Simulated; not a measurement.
### Question
Each is relaxed and computed with DFT-PBEsol with PAW potentials. Which is the only metal?
(A) B4C, R-3m (B on 18h, B on 18h, C on 6c, C on 3b)
(B) Mo2C, P-3m1 (Mo on 2d, C on 1b)
(C) SiC, Pnma (Si on 4c, C on 4c)
(D) Mg2ZnO3, P-3m1 (Mg on 2d, Zn on 1a, O on 2d, O on 1b)

### Answer
B, Mo2C, P-3m1 (Mo on 2d, C on 1b). Mo2C: metal; SiC: gap 2.49 eV (indirect); B4C: gap 1.46 eV (indirect); Mg2ZnO3: gap 3.06 eV (indirect). Typed or built starts, not in the databases checked: SiC, Pnma (Si on 4c, C on 4c). Not the usual ambient phase: SiC, Pnma (Si on 4c, C on 4c). Standing as an ambient phase not checked: Mo2C, P-3m1 (Mo on 2d, C on 1b); B4C, R-3m (B on 18h, B on 18h, C on 6c, C on 3b); Mg2ZnO3, P-3m1 (Mg on 2d, Zn on 1a, O on 2d, O on 1b). Perhaps ordered models of mixed-site phases: Mg2ZnO3, P-3m1 (Mg on 2d, Zn on 1a, O on 2d, O on 1b). All cells were relaxed under the symmetry of their starts (and spin orders); stability against distortions was not tested throughout. Rows with no word on spin ran without spin polarisation. Scalar-relativistic: spin–orbit coupling is off unless named, which matters more the heavier the elements.

Potentials: the later of the program's two PAW sets.
